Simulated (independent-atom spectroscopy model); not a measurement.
X-ray reflectivity of WS₂ / Au / Ni / GaAs

Model calculation of the specular X-ray reflectivity by Parratt recursion with Névot-Croce roughness and Henke factors; no beam divergence or background; θ is the grazing angle of incidence, not 2θ. Photon energy 6930.3 eV; layers from the top.

```tsv
layer	density (g/cm³)	thickness (nm)	roughness of its top (nm)
WS₂	7.32	2.25	0.26
Au	18.37	7.11	0.75
Ni	8.01	10.4	0.91
GaAs	5.32	substrate	0.9
```

| θ (°) | log₁₀ R |
| --- | --- |
| 0.1 | -0.02 |
| 0.15 | -0.03 |
| 0.2 | -0.03 |
| 0.25 | -0.05 |
| 0.3 | -0.06 |
| 0.35 | -0.07 |
| 0.4 | -0.09 |
| 0.45 | -0.12 |
| 0.5 | -0.17 |
| 0.55 | -0.27 |
| 0.6 | -0.37 |
| 0.65 | -0.50 |
| 0.7 | -0.75 |
| 0.75 | -1.14 |
| 0.8 | -1.65 |
| 0.85 | -2.16 |
| 0.9 | -2.78 |
| 0.95 | -3.26 |
| 1 | -2.74 |
| 1.05 | -2.56 |
| 1.1 | -2.65 |
| 1.15 | -2.95 |
| 1.2 | -3.45 |
| 1.25 | -4.02 |
| 1.3 | -4.12 |
| 1.35 | -3.83 |
| 1.4 | -3.55 |
| 1.45 | -3.41 |
| 1.5 | -3.43 |
| 1.55 | -3.61 |
| 1.6 | -3.88 |
| 1.65 | -4.02 |
| 1.7 | -3.94 |
| 1.75 | -3.87 |
| 1.8 | -3.86 |
| 1.85 | -3.84 |
| 1.9 | -3.80 |
| 1.95 | -3.77 |
| 2 | -3.79 |
| 2.05 | -3.87 |
| 2.1 | -3.98 |
| 2.15 | -4.08 |
| 2.2 | -4.14 |
| 2.25 | -4.20 |
| 2.3 | -4.26 |
| 2.35 | -4.32 |
| 2.4 | -4.36 |
| 2.45 | -4.40 |
| 2.5 | -4.44 |
| 2.55 | -4.50 |

The reflectivity stays below one half from 0.6° on. Away from its ends the grid shows 3 minima deeper than 0.02 in log₁₀ R, and log₁₀ R is -4.5 at 2.55°.
